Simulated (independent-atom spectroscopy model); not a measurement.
# Na₃PaF₈: electron backscattering and penetration

Material: Na₃PaF₈, density 4.536 g/cm³ (from a cell in the Crystallography Open Database). Simulated by single-scattering Monte Carlo in a thick homogeneous target (6000 tracks per energy, so values carry statistical noise): Dirac partial-wave elastic cross sections of free atoms and continuous slowing down by the Joy-Luo formula, without straggling or secondary electrons. Tracks are followed down to 3 % of the beam energy or 100 eV, whichever is larger.

Beam tilt 30° from the normal.

```tsv
beam (keV)	backscatter coefficient	mean exit energy / beam energy	depth holding 99 % of tracks (nm)	median deposition depth (nm)	radius holding 90 % of exits (nm)
3	0.31	0.69	100	31	56
15	0.37	0.73	1300	380	730
30	0.38	0.73	4000	1200	2200
```

Run: 0.97 s of CPU time on 1 thread of Intel(R) Xeon(R) Processor @ 2.60GHz (shared host), peak memory 0.87 GiB.
